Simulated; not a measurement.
TiAl$_{3}$:
```cif
data_Al3Ti
_chemical_formula_sum 'Al3 Ti1'
_space_group_name_H-M_alt 'P 1'
_space_group_IT_number 1
_cell_length_a 5.06358
_cell_length_b 5.06358
_cell_length_c 5.06358
_cell_angle_alpha 135.635
_cell_angle_beta 135.635
_cell_angle_gamma 64.546
loop_
_space_group_symop_operation_xyz
  'x, y, z'
loop_
_atom_site_label
_atom_site_type_symbol
_atom_site_fract_x
_atom_site_fract_y
_atom_site_fract_z
_atom_site_occupancy
Al1 Al 0.50000 0.50000 0.00000 1
Al2 Al 0.75000 0.25000 0.50000 1
Al3 Al 0.25000 0.75000 0.50000 1
Ti1 Ti 0.00000 0.00000 0.00000 1
```

Relaxed with r²SCAN.

Task: Decompose the optical modes at the zone centre into irreducible representations, and say which are infrared and Raman allowed.

Result: Point group 4/mmm: Γ_opt = 2A2u + B1g + Eg + 2Eu. Infrared: A2u, Eu. Raman: B1g, Eg.

Task: Assign frequencies (DFPT, DFT-r²SCAN with PAW potentials).

Result: A2u 207, Eu 238, B1g 268, A2u 337, Eg 349, Eu 361 cm⁻¹.

Subscripts of B labels follow the axes of the standard setting.

Space group I4/mmm. The r²SCAN relaxation kept the symmetry of its start; of distortions, only those at the zone centre were tested. No spin polarisation was allowed. As this level gives no gap, phonon frequencies hold no LO–TO term and depend on the k-mesh and smearing (Fermi–Dirac, 0.1 eV here).

Potentials: the later of the program's two PAW sets.
